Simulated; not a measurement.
SnS in a hypothetical structure, relaxed from the MnP type (not the layered GeS-type phase of real SnS, which has the same space group):
```xyz
8
Lattice="8.6222 0.0000 0.0000 0.0000 3.9407 0.0000 0.0000 0.0000 5.9119" Properties=species:S:1:pos:R:3 pbc="T T T"
Sn     5.3716     0.9852     4.0073
Sn     1.0604     0.9852     4.8605
Sn     3.2507     2.9555     1.9046
Sn     7.5618     2.9555     1.0513
S      5.8327     0.9852     0.7004
S      1.5216     0.9852     2.2555
S      2.7895     2.9555     5.2114
S      7.1006     2.9555     3.6564
```

Relaxed with HSE06. Special points in fractions of this cell's reciprocal vectors: Γ (0.000, 0.000, 0.000); X (0.500, 0.000, 0.000); S (0.500, 0.500, 0.000); Y (0.000, 0.500, 0.000); Z (0.000, 0.000, 0.500); U (0.500, 0.000, 0.500); R (0.500, 0.500, 0.500); T (0.000, 0.500, 0.500).

**Question.** List the band energies nearest the valence-band maximum at these points for HSE06 (plane waves, PAW).

**Answer.** In eV from the valence-band maximum; about four levels below and three above (degenerate sets whole), none deeper than 8.9 eV; points with the same levels are listed once.

| k | below | above |
|---|---|---|
| Γ | -2.27 -1.07 -0.83 -0.07 | 1.62 2.44 2.63 |
| X | -1.84 -1.84 -0.84 -0.84 | 2.51 2.51 3.11 3.11 |
| S | -1.98 -1.98 -1.98 -1.98 | 2.99 2.99 2.99 2.99 |
| Y | -2.42 -2.42 -1.37 -1.37 | 1.47 1.47 3.76 3.76 |
| Z | -1.81 -1.81 -0.11 -0.11 | 1.95 1.95 2.43 2.43 |
| U | -1.44 -1.44 -0.95 -0.95 | 2.53 2.53 2.94 2.94 |
| R | -1.68 -1.68 -1.68 -1.68 | 2.22 2.22 2.22 2.22 |
| T | -1.93 -1.93 -0.84 -0.84 | 0.85 0.85 2.34 2.34 |

Space group Pnma. The cell was relaxed with HSE06 under the symmetry of its start. The volume moved by 49 % from the start of the relaxation. The hybrid was solved on a coarse mesh, the path and, where they were found, the r²SCAN edge points; its band edges are the extreme levels among these. Spin–orbit coupling is left out wherever it is not named.

Potentials: the later of the program's two PAW sets.
